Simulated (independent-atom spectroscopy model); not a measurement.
Calculated thin-foil intensities (RBEB ionisation, xraylib yields and rates) for an ideal detector. Only a fixed set of main lines is modelled (Kα, Kβ; from Sc Lℓ, Lη, Lα, Lβ1-4,6,15, Lγ1-3; from Gd Mα and Mβ, which are rough), and Siegbahn partners within 80 eV are merged at their weighted mean. Lines under 0.5 % are left out. Conditions: 200 keV beam, spectrum up to 10 keV.

Q: Every element of the compound shows at least one peak. Which elements are present, and in what ratio?

```
energy (keV)  relative intensity
       0.525               100.0
       1.254                56.1
       2.010                43.7
       2.136                 1.9
```

In this model the signal per atom, relative to the largest, is 0.572 for the peak at 0.525, 0.856 for the peak at 1.254, 1.00 for the peak at 2.010.

A: Mg₃P₂O₈. Assignments: 0.525 O Kα1,2, 1.254 Mg Kα1,2, 2.010 P Kα1,2, 2.136 P Kβ1,3. Intensity over signal per atom gives O 100.0/0.572 ≈ 170, Mg 56.1/0.856 ≈ 66, P 43.7/1.00 ≈ 44, in the ratio 8 : 3 : 2.
